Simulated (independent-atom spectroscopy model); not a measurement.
**Ion backscattering of Ba₂Fe₂Se₂OF₂**

Material: Ba₂Fe₂Se₂OF₂, density 5.475 g/cm³ (from a DFT-relaxed cell). Simulated ion backscattering from a thin film (Rutherford cross sections with L'Ecuyer screening, mean atomic weights, no energy loss or resonances); ideal resolution, and atoms about as light as the ion give no peak.

Input settings:

```yaml
task: "rbs"
elements: ["Ba", "Fe", "Se", "O", "F"]
counts: [2, 2, 2, 1, 2]
density: 5.475   # g/cm^3
ion: "He"
ion_energy: 2.0   # MeV
scattering_angle: 150   # deg
```

Conditions: 2 MeV ⁴He ions, scattering angle 150°.

```tsv
energy (keV)	assignment	relative intensity	kinematic factor	cross section (b/sr)
770	O	0.92	0.3848	0.0850
900	F	2.4	0.4498	0.111
1530	Fe	21.5	0.7649	0.993
1655	Se	36.9	0.8275	1.70
1794	Ba	100.0	0.8969	4.61
```
